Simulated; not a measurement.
**Alloying Ta₂C with Sn**

Level of theory: DFT r2SCAN, scalar-relativistic, plane waves, PAW. (500 eV cutoff, 6×6×6 k-mesh, Gaussian smearing of 0.10 eV, no spin polarisation)

Starting point, cell and atoms relaxed:

```xyz
9
Lattice="0.0000 0.0000 4.9363 4.6665 2.6942 0.0000 -4.6665 2.6942 0.0000" Properties=species:S:1:pos:R:3 pbc="T T T"
Ta    0.0000    1.7961    1.2550
Ta   -1.5555    4.4903    1.2550
Ta   -3.1110    1.7961    1.2550
Ta   -3.1110    3.5922    3.6813
Ta    0.0000    3.5922    3.6813
Ta   -1.5555    0.8981    3.6813
C     1.5555    2.6942    0.0000
C     0.0000    0.0000    0.0000
C    -1.5555    2.6942    0.0000
```

Sn takes some of the 3 C sites (atoms counted from 1 in the order above); cell and atoms are relaxed within the symmetry of each ordered start. The mixing energy is per mixed site over the two end members in this structure and cell, which needn't be the stable phases, so a gain doesn't show that the mixture is stable. These are small ordered cells, not random alloys.

Spin–orbit coupling is left out, which can shift energies with elements as heavy as these.

End members: Ta2C at 13.79 Å³/atom and Ta2Sn at 20.28 Å³/atom.

(1) Do C and Sn mix with a gain or a cost in energy here?

(2) How well does Vegard's rule hold for the volume?

Answers

(1) With a cost in all cells computed: 1540.4 meV/site at x = 0.333 (sites 8), 1425.1 meV/site at x = 0.667 (sites 7 9).

(2) The excess over the straight line is +3.65 % at x = 0.333, +13.41 % at x = 0.667.

Cost: 4 runs of about 41 core-minutes in all, on AMD EPYC (Zen 3) (shared hosts).